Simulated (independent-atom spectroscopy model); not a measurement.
**Neutron scattering length density of PrSn₃**

Material: PrSn₃, density 7.823 g/cm³ (from a cell in the Crystallography Open Database). Calculated from tabulated bound coherent scattering lengths (real part) and cross sections, with absorption scaled as 1/v; nuclear scattering only.

Wavelength 1 Å.

```
Scattering length density                                : 2.20 × 10⁻⁶ Å⁻²
Critical q                                               : 0.0105 Å⁻¹
Absorption coefficient                                   : 0.0705 cm⁻¹
Incoherent coefficient                                   : 0.000768 cm⁻¹
N × coherent cross section (no crystal structure)        : 0.164 cm⁻¹
1/e length, absorption and incoherent                    : 140 mm
X-ray scattering length density at Cu Kα (rₑNΣf₁, Henke) : 55.2 × 10⁻⁶ Å⁻²
```
